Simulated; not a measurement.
NaH4IO2 in space group P-1 (No. 2; Pearson symbol aP16) under volume change, plane-wave PAW LDA, shape and atoms relaxed at each volume.

| V (Å³/atom) | E − E(relaxed) (meV/atom) | P (GPa) | gap on the k-mesh (eV) |
|---|---|---|---|
| 12.507 | 8.1 | 2.27 | 3.97 |
| 12.920 | [?] | [?] | [?] |
| 13.332 | 0.8 | 0.64 | 3.86 |
| 13.744 | 0.0 | 0.00 | 3.79 |
| 14.157 | 0.7 | -0.54 | 3.71 |
| 14.569 | 2.7 | -0.98 | 3.64 |
| 14.981 | [?] | [?] | [?] |

Problem. Fill in the missing entries.

Solution. 
- 14.981, E − E(relaxed) (meV/atom): 5.6
- 14.981, P (GPa): -1.33
- 14.981, gap on the k-mesh (eV): 3.56
- 12.920, E − E(relaxed) (meV/atom): 3.4
- 12.920, P (GPa): 1.39
- 12.920, gap on the k-mesh (eV): 3.93

Problem. What does a third-order Birch–Murnaghan fit give for V₀, B₀ and B′?

Solution. V₀ = 13.75 Å³/atom, B₀ = 19.2 GPa, B′ = 4.9.

Problem. How does the gap respond to pressure near equilibrium?

Solution. dE_g/d ln V ≈ -2.4 eV, so dE_g/dP = −(dE_g/d ln V)/B₀ ≈ 120 meV/GPa (for the gap sampled on this mesh).

The workflow started from a Materials Project entry (that database holds measured and hypothetical structures alike); the Crystallography Open Database files this formula in space group No. 2, but the cells were not matched. Its standing as an ambient phase is unchecked. Symmetry was held in the LDA relaxation; of distortions, only those at the zone centre were tested. The compound is a salt hydrate, NaI·2H2O, held together by ionic and hydrogen bonds, and was computed without a dispersion correction. Scalar-relativistic: spin–orbit coupling is off unless named, which matters more the heavier the elements.

Potentials: the later of the program's two PAW sets.
